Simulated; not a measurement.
Phonons of a relaxed structure of TiC by density-functional perturbation theory (low response-accuracy setting, no LO–TO term) at Γ and zone-boundary points with q components 0 or ½ of the primitive reciprocal vectors. Calculation: PBEsol (plane waves to 420 eV, PAW, scalar-relativistic). Γ-centred k-mesh 20×20×20, Fermi–Dirac smearing 0.05 eV. The values are rounded to 5 cm⁻¹; in metals and narrow-gap cells they move by 10 % and more with mesh and smearing.

```
TiC
1.0
    0.00000     2.14644     2.14644
    2.14644     0.00000     2.14644
    2.14644     2.14644     0.00000
Ti C
1 1
Direct
  0.50000   0.50000   0.50000
  0.00000   0.00000   0.00000
```

Space group Fm-3m (No. 225), rock salt type.

```csv
q,wavenumbers (cm⁻¹; i marks imaginary)
Γ,"0 (×3), 540 (×3)"
"L (½, 0, 0)","270 (×2), 460, 585 (×2), 730"
"X (½, ½, 0)","295 (×2), 370, 540 (×2), 600"
```

No instability shows at these points (nothing beyond 15i cm⁻¹, the threshold used here). Other wavevectors were not sampled, so this does not prove stability.

No spin polarisation in the result.
